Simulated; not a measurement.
Ba$_{4}$P$_{2}$O:
Space group Cmce (No. 64); a = 7.170 Å, b = 16.628 Å, c = 7.493 Å, α = β = γ = 90.00°

| atom | site | symmetry | x | y | z |
|---|---|---|---|---|---|
| Ba | 8f | m.. | 0.0000 | 0.3234 | 0.4390 |
| Ba | 8e | .2. | 0.2500 | 0.0179 | 0.2500 |
| P | 8f | m.. | 0.0000 | 0.3649 | 0.0218 |
| O | 4a | 2/m.. | 0.0000 | 0.0000 | 0.0000 |
(The calculation used a cell of 14 atoms; values per cell refer to that cell.)

Relaxed at zero pressure with plane-wave PAW r²SCAN.

Task: The volume is lowered by 9 % and shape and atoms relax at that volume. What pressure results, and how do the axes share the change?

Result: 4.9 GPa; a -3.4 %, b -3.1 %, c -2.8 %; the energy rises by 40 meV/atom.

Task: The gap sampled on the k-mesh is 1.28 eV before. And after?

Result: 1.13 eV.

Task: Give the new structure.

Result: 
Space group Cmce (No. 64); a = 6.9260 Å, b = 16.1075 Å, c = 7.2867 Å, α = 90.00°, β = 90.00°, γ = 90.00°

| atom | site | symmetry | x | y | z |
|---|---|---|---|---|---|
| Ba | 8f | m.. | 0.0000 | 0.3237 | 0.4441 |
| Ba | 8e | .2. | 0.2500 | 0.0197 | 0.2500 |
| P | 8f | m.. | 0.0000 | 0.3645 | 0.0229 |
| O | 4a | 2/m.. | 0.0000 | 0.0000 | 0.0000 |

The phase is kept; no other phase was compared at this pressure.

The first step of the workflow began from a Materials Project structure, measured or hypothetical; the Crystallography Open Database copy checked does not list it. Its standing as an ambient phase is unchecked. The r²SCAN relaxation kept the symmetry of its start; whether a distortion lowers the energy is not shown. Scalar-relativistic: spin–orbit coupling is off unless named, which matters more the heavier the elements.

Potentials: the later of the program's two PAW sets.
